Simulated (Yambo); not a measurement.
AlH3 (space group R-3c, No. 167); a = 4.6597 Å, b = 4.6597 Å, c = 4.6597 Å, α = 56.45°, β = 56.45°, γ = 56.45°. With the G0W0 scissor the direct gap on the mesh is 4.34 eV. Axes are Cartesian, with cell vectors (Å) (2.20, 1.27, 3.90), (-2.20, 1.27, 3.90), (0.00, -2.54, 3.90).

Task: Does this run resolve the lowest exciton, and if so, what are its energy and binding? (Yambo, PBEsol bands; 6×6×6 mesh, 5 valence and 8 conduction bands, static screening with 29 bands and a 3 Ry block, scissor 1.94 eV, Tamm-Dancoff.)

Result: No. The lowest state covers only about 1 of the 216 k points, so the mesh doesn't resolve it: its energy and its distance from the direct gap are mesh artefacts. An extended exciton needs a far denser mesh. The scissor comes from a G0W0 run whose convergence isn't established. 

Geometry of the Materials Project entry, not relaxed at this level.
